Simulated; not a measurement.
W₂CS₂:
```
CELL_PARAMETERS angstrom
      3.09499     0.00000     0.00000
     -1.54750     2.68034     0.00000
      0.00000     0.00000    38.00000
ATOMIC_POSITIONS crystal
  S  0.33333 0.66667 0.42284
  W  0.66667 0.33333 0.46507
  C  0.00000 0.00000 0.50102
  W  0.33333 0.66667 0.53418
  S  0.00000 0.00000 0.57716
```
Free-standing layer in the xy plane with vacuum along z and no interaction between images.

Relaxed with PBE.

Task: All from the unnamed program at the PBE level (PAW), unless another level is named. Give the dynamical stability at Γ.

Result: no clearly imaginary mode.

Task: And the highest zone-centre frequency?

Result: 604 cm⁻¹.

Space group P3m1 (M2XT2 MXene (mixed sites)-type). The layer was typed in or built on a layer type; whether it exists free-standing was not checked. The PBE relaxation kept the symmetry of its start. The run is not spin-polarised. As this level gives no gap, phonon frequencies hold no LO–TO term and depend on the k-mesh and smearing (Fermi–Dirac, 0.1 eV here). Spin–orbit coupling is left out wherever it is not named.

Potentials: the later of the program's two PAW sets.
